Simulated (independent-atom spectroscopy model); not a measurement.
Calculated for a thin film: kinematic factor at the mean atomic weight, Rutherford cross section in the laboratory frame with L'Ecuyer screening, area = atoms × cross section. Energy loss, isotope splitting and nuclear resonances are left out, resolution is ideal, and atoms about as light as the ion give no peak. Conditions: 2.3 MeV ⁴He ions, scattering angle 165°.

Q: Which composition gives this spectrum?

```csv
energy (keV),relative intensity
2057,28.7
2122,100.0
```

In this model the signal per atom, relative to the largest, is 0.574 for the peak at 2057, 1.00 for the peak at 2122.

A. PrPt₂
B. Pr₇Pt₃
C. Pr₃Pt₄
D. PrPt₅

A: A. Assignments: 2057 Pr, 2122 Pt. Intensity over signal per atom gives Pr 28.7/0.574 ≈ 50, Pt 100.0/1.00 ≈ 100, in the ratio 1 : 2.
